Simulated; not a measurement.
The cell whose phonons are given is a generated cell of Zr: the first start was made by placing the elements on the sites of a structure type, and the relaxed cell kept that structure. It is the ω phase of Zr, known from high pressure; the α phase, stable at ambient conditions, has space group No. 194.

Phonons of a relaxed structure of Zr by density-functional perturbation theory (low response-accuracy setting, no LO–TO term) at Γ and zone-boundary points with q components 0 or ½ of the primitive reciprocal vectors. All values below come from PBE (plane waves to 420 eV, PAW, scalar-relativistic). Γ-centred k-mesh 12×12×16, Fermi–Dirac smearing 0.05 eV. The values are rounded to 5 cm⁻¹, and ×2 or ×3 counts modes that round alike, which need not be degenerate; in metals and narrow-gap cells they move by 10 % and more with mesh and smearing.

```yaml
crystal:
  lattice:
    - [5.04339, 0.00000, 0.00000]
    - [-2.52169, 4.36770, 0.00000]
    - [0.00000, 0.00000, 3.14796]
  atoms:
    - { symbol: Zr, position: [0.00000, 0.00000, 0.00000] }
    - { symbol: Zr, position: [0.33333, 0.66667, 0.50000] }
    - { symbol: Zr, position: [0.66667, 0.33333, 0.50000] }
```

Space group P6/mmm (No. 191).

Question: Are there soft modes? Where, and how strong?

Answer: No instability shows at these points (nothing beyond 15i cm⁻¹, the threshold used here). Other wavevectors were not sampled, so this does not prove stability.

Question: Give the phonon wavenumbers.

Answer: 
```json
[
 {"q": "Γ", "wavenumbers (cm⁻¹; i marks imaginary)": "0 (×3), 70, 120 (×2), 140 (×2), 145"},
 {"q": "M (½, 0, 0)", "wavenumbers (cm⁻¹; i marks imaginary)": "75 (×2), 85, 95, 115, 120, 150, 155 (×2)"},
 {"q": "A (0, 0, ½)", "wavenumbers (cm⁻¹; i marks imaginary)": "75 (×2), 90 (×2), 150 (×2), 160, 180, 190"},
 {"q": "L (½, 0, ½)", "wavenumbers (cm⁻¹; i marks imaginary)": "65, 115, 120, 140, 145, 175, 190 (×2), 200"}
]
```

No spin polarisation in the result.
